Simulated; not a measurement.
How far is this Zn2CdSe3 from the hull?

These are results of an electronic-structure code, DFT PBE, scalar-relativistic, plane waves, PAW, not measurements. All cells share a 420 eV cutoff and Γ-centred k meshes spaced at most about 0.3 Å⁻¹ (2π included). No spin polarisation.

The zero of energy is the elements' standard structures at the same level; no fitted shifts are applied.

These are static total energies at zero pressure. The reference form of Se is held partly by dispersion forces, which this level lacks.

The competitors are the elements and 9 reference phases of this chemical system (from databases or known types, among them CdSe, CdSe2, Zn3Cd, Zn3CdSe4, Zn4CdSe5, ZnCd3Se4, ZnCdSe2, ZnSe), relaxed at the same level; other known phases may be missing.

The candidate was reached from: Zn and Cd ordered on zinc blende sites.

```cif
data_structure
_symmetry_space_group_name_H-M 'I-4m2'
_symmetry_Int_Tables_number 119
_cell_length_a 4.1450
_cell_length_b 4.1450
_cell_length_c 17.8053
_cell_angle_alpha 90.000
_cell_angle_beta 90.000
_cell_angle_gamma 90.000
_cell_volume 305.92
loop_
_atom_site_label
_atom_site_type_symbol
_atom_site_symmetry_multiplicity
_atom_site_Wyckoff_symbol
_atom_site_fract_x
_atom_site_fract_y
_atom_site_fract_z
_atom_site_occupancy
Zn1 Zn 4 e 0.50000 0.50000 0.32848 1
Cd1 Cd 2 b 0.50000 0.50000 0.00000 1
Se1 Se 4 f 0.50000 0.00000 0.40637 1
Se2 Se 2 c 0.00000 0.50000 0.25000 1
```

Question: Is it stable, and against what?

Answer: Not stable. Its formation energy is -0.675 eV/atom. The lowest competing mixture at this composition is this:

```csv
phase,space group,source,share of atoms,ΔE_f (eV/atom)
CdSe,F-43m (No. 216),Materials Project,0.3333,-0.633
ZnSe,F-43m (No. 216),Materials Project,0.6667,-0.713
```

The mixture lies at -0.686 eV/atom, and the candidate lies 11 meV/atom above it. The candidate matches no cell in the subsets of the Crystallography Open Database and the Materials Project at hand. That margin is within the range where metastable phases are often made. Whether it is a true minimum wasn't tested by phonons.
